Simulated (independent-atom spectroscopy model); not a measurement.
Peak areas are calculated for a homogeneous solid (computed cross sections, dipole angular factors, TPP-2M paths, tabulated binding energies of the elements, no chemical shifts). The TPP-2M gap parameter is set to 0, which shortens the paths if the solid is an insulator. Listed are full shells bound by more than 14 eV, with kinetic energy above 150 eV and area above 1 % of the strongest (a doublet is listed only if both partners pass the cuts on binding and kinetic energy, and then whole if its stronger partner passes 1 %); Auger lines and the 2s levels of N, O and F are left out, and shallow levels are bands in real solids. Conditions: photon energy 1486.7 eV, 45° between source and analyser; density 7.569 g/cm³.

Problem. Which composition gives this spectrum?

```
binding energy (eV)  relative intensity
               43.2                15.5
               46.3                 8.0
               75.0                 7.2
              188.0                12.4
              280.0               100.0
              284.2                68.6
              461.5                78.4
              483.3                39.1
              586.1                25.9
```

In this model the signal per atom, relative to the largest, is 1.00 for the peak at 280.0, 0.0622 for the peak at 188.0.

A. B₂Ru
B. B₃Ru₇
C. B₃Ru
D. B₃Ru₂

Solution. A. Assignments: 43.2 Ru 4p3/2, 46.3 Ru 4p1/2, 75.0 Ru 4s, 188.0 B 1s, 280.0 Ru 3d5/2, 284.2 Ru 3d3/2, 461.5 Ru 3p3/2, 483.3 Ru 3p1/2, 586.1 Ru 3s. Intensity over signal per atom gives Ru 100.0/1.00 ≈ 100, B 12.4/0.0622 ≈ 200, in the ratio 1 : 2.
